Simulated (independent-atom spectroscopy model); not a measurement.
Simulated ion backscattering from a thin film (Rutherford cross sections with L'Ecuyer screening, mean atomic weights, no energy loss or resonances); ideal resolution, and atoms about as light as the ion give no peak. Conditions: 2 MeV ⁴He ions, scattering angle 160°.

Q: Which composition gives this spectrum?

```tsv
energy (keV)	relative intensity
442	0.47
1229	18.3
1668	100.0
```

In this model the signal per atom, relative to the largest, is 0.0140 for the peak at 442, 0.183 for the peak at 1229, 1.00 for the peak at 1668.

A. Rb₂B₂S₅
B. RbBS₂
C. Rb₃BS₃
D. RbBS₃

A: C. Assignments: 442 B, 1229 S, 1668 Rb. Intensity over signal per atom gives B 0.47/0.0140 ≈ 33, S 18.3/0.183 ≈ 100, Rb 100.0/1.00 ≈ 100, in the ratio 1 : 3 : 3.
